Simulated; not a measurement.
Relaxed TiS2 (CdI2 type):

```xyz
6
Lattice="6.7210 0.0000 0.0000 -1.6802 2.9103 0.0000 0.0000 0.0000 5.5229" Properties=species:S:1:pos:R:3 pbc="T T T"
Ti     0.0000     0.0000     0.0000
Ti     3.3605     0.0000     0.0000
S      0.0000     1.9402     1.4280
S      3.3605     1.9402     1.4280
S      1.6802     0.9701     4.0949
S      5.0407     0.9701     4.0949
```

In each cell atom 4 (S, nearest neighbour Ti at 2.409 Å; its periodic images, 3.4 Å or more away, move with it) moves by s·(0.707, 0.707, 0.000) (along Cartesian [110]), the rest being held.

Computed with PBE-D3(BJ) (plane waves to 420 eV, PAW, scalar-relativistic). k mesh 13×13×7 (Γ-centred), Fermi-Dirac smearing 0.05 eV. Energies are smeared free energies. With partly filled bands, energies and forces of such displacements shift with the k mesh and the smearing. At this level the bands of TiS2 touch or barely overlap. The PAW data are the program's earlier set. TiS2 is run without spin polarisation. TiS2 was relaxed with its symmetry unable to fall. ΔE is measured from the undisplaced structure.

Successive frames, forces in eV/Å:

| frame | ΔE (eV/cell) | F on Ti1 | F on Ti2 | F on S3 | F on S4 | F on S5 | F on S6 |
|---|---|---|---|---|---|---|---|
| s = 0.240 Å | 0.227 | (0.423, 0.291, -0.647) | (0.104, -0.029, 0.134) | (0.645, 0.423, 0.009) | (-1.662, -1.147, 0.519) | (0.423, 0.381, 0.123) | (0.066, 0.081, -0.138) |
| s = 0.192 Å | 0.142 | (0.286, 0.213, -0.447) | (0.088, -0.009, 0.131) | (0.511, 0.332, 0.004) | (-1.274, -0.907, 0.324) | (0.334, 0.307, 0.099) | (0.055, 0.064, -0.111) |
| s = 0.144 Å | 0.078 | (0.178, 0.145, -0.288) | (0.068, 0.004, 0.115) | (0.380, 0.245, 0.002) | (-0.914, -0.673, 0.179) | (0.247, 0.231, 0.075) | (0.042, 0.048, -0.084) |
| s = 0.096 Å | 0.034 | (0.096, 0.087, -0.163) | (0.045, 0.011, 0.089) | (0.252, 0.161, 0.001) | (-0.583, -0.445, 0.080) | (0.162, 0.155, 0.049) | (0.028, 0.032, -0.056) |

Task: What are the energy and the forces in the next frame, s = 0.048 Å?

Result: ΔE (eV/cell) = 0.008.

```csv
atom,Fx,Fy,Fz
Ti1,0.037,0.038,-0.068
Ti2,0.022,0.009,0.050
S3,0.125,0.080,0.001
S4,-0.278,-0.221,0.022
S5,0.079,0.077,0.024
S6,0.014,0.016,-0.029
```

(A displaced cell: forces are minus the slopes of the energy, force constants its curvatures, and phonons follow from these.)
